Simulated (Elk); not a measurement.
# Core holes on S in LaS

```
CELL_PARAMETERS angstrom
0.00000 2.92700 2.92700
2.92700 0.00000 2.92700
2.92700 2.92700 0.00000
ATOMIC_POSITIONS crystal
La 0.00000 0.00000 0.00000
S 0.50000 0.50000 0.50000
```

The cell is entry 1539531 of the Crystallography Open Database, unrelaxed.

Level of theory: DFT with PBE, scalar-relativistic, in Elk 11.2.3 (with local patches); a Γ-centred 6×6×6 k mesh, Fermi–Dirac smearing of 0.027 eV, R·Kmax = 7, lmax = 8, sphere radii La 2.94, S 2.31 bohr, no spin polarisation. all-electron APW+lo with Dirac cores.

Spin–orbit coupling is left out of the bands (the Dirac cores keep it), which matters for the heavy atoms. Elk's basis wasn't converged run by run.

Part or all of an electron is taken from a core state of atom 2 (S) and put into the lowest empty bands, so the cell stays neutral. The hole repeats at 4.1 Å and is shared by both spins, which makes its energy higher than that of a spin-polarised hole, most of all for deep s shells.

| hole | ground-state level below the Fermi level (eV) | ΔE per electron (eV) | level below the new Fermi level (eV) | valence charge drawn into the sphere (e) |
| --- | --- | --- | --- | --- |
| 0.25 in 2s | 206.60 | 209.26 | 212.00 | 0.255 |
| 0.50 in 2s | 206.60 | 211.97 | ? | 0.506 |
| 1.00 in 2s | 206.60 | 217.29 | 227.87 | 0.993 |

Fill in "level below the new Fermi level (eV)" for the row "0.50 in 2s".

217.36.

Which two entries should agree by Slater's transition-state argument, and do they?

The level at half a hole and the energy of the whole hole: 217.36 against 217.29 eV, a difference of 0.07 eV. The whole hole costs 10.7 eV more than the depth of the ground-state level.

Replace the atom by Cl (the equivalent core). How alike is the screening?

The sphere gains 1.109 e over the ground state, against 0.993 e of valence charge with the whole hole.

The p density of states in the atom's sphere (states/eV, from each run's Fermi level), which dipole absorption from the hole's shell reaches:

| E (eV) | ground state | whole hole | Z+1 |
| --- | --- | --- | --- |
| -1.0 | 0.022 | 0.031 | 0.031 |
| -0.5 | 0.047 | 0.051 | 0.052 |
| 0.0 | 0.068 | 0.034 | 0.037 |
| 0.5 | 0.043 | 0.047 | 0.060 |
| 1.0 | 0.045 | 0.088 | 0.107 |
| 1.5 | 0.052 | 0.099 | 0.110 |
| 2.0 | 0.091 | 0.178 | 0.180 |
| 2.5 | 0.200 | 0.197 | 0.175 |
| 3.0 | 0.255 | 0.138 | 0.134 |
| 3.5 | 0.215 | 0.107 | 0.100 |
| 4.0 | 0.178 | 0.105 | 0.108 |
| 4.5 | 0.123 | 0.099 | 0.106 |
| 5.0 | 0.128 | 0.124 | 0.126 |
| 5.5 | 0.100 | 0.155 | 0.151 |
| 6.0 | 0.127 | 0.099 | 0.080 |
| 6.5 | 0.219 | 0.090 | 0.078 |
| 7.0 | 0.130 | 0.060 | 0.069 |
| 7.5 | 0.150 | 0.035 | 0.031 |
| 8.0 | 0.177 | 0.035 | 0.041 |
| 8.5 | 0.069 | 0.058 | 0.058 |
| 9.0 | 0.068 | 0.056 | 0.074 |
| 9.5 | 0.103 | 0.032 | 0.022 |

Timing: 5 timed runs behind this (inputs of 2 atoms) took 9.9 to 10 s of wall time each (median 10 s), on one thread of Arm Neoverse V1. Launch command: `OMP_NUM_THREADS=1 elk`. The hosts were shared, so the times are rough.
